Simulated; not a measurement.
A starting guess for ReS2:

```xyz
6
Lattice="5.8616 0.0000 0.0000 0.0000 5.8616 0.0000 0.0000 0.0000 3.7749" Properties=species:S:1:pos:R:3 pbc="T T T"
Re     0.0000     0.0000     0.0000
Re     2.9308     2.9308     1.8874
S      1.7875     1.7875     0.0000
S      4.7183     1.1432     1.8874
S      1.1432     4.7183     1.8874
S      4.0740     4.0740     0.0000
```

Q: What pressure and largest force component does PBE in a plane-wave PAW code find here?

A: -17.5 GPa and 0.25 eV/Å.

Q: Cell and atoms are relaxed under the start's symmetry. What changes?

A: The volume shrinks by 15.9 % and the energy changes by -219 meV/atom; space group P4_2/mnm. Structure at the end of this first relaxation, on a coarse k-mesh:
```xyz
6
Lattice="5.4924 0.0000 0.0000 0.0000 5.4924 0.0000 0.0000 0.0000 3.6171" Properties=species:S:1:pos:R:3 pbc="T T T"
Re     0.0000     0.0000     0.0000
Re     2.7462     2.7462     1.8086
S      1.6693     1.6693     0.0000
S      4.4155     1.0769     1.8086
S      1.0769     4.4155     1.8086
S      3.8231     3.8231     0.0000
```

The cell is a constructed one: a structure type filled with these elements; neither database checked (COD, Materials Project) lists it. Its standing as an ambient phase is unchecked. Symmetry was held in the PBE relaxation; its stability against distortions is not shown here. No spin polarisation was allowed. Spin–orbit coupling is left out wherever it is not named.

Potentials: the later of the program's two PAW sets.
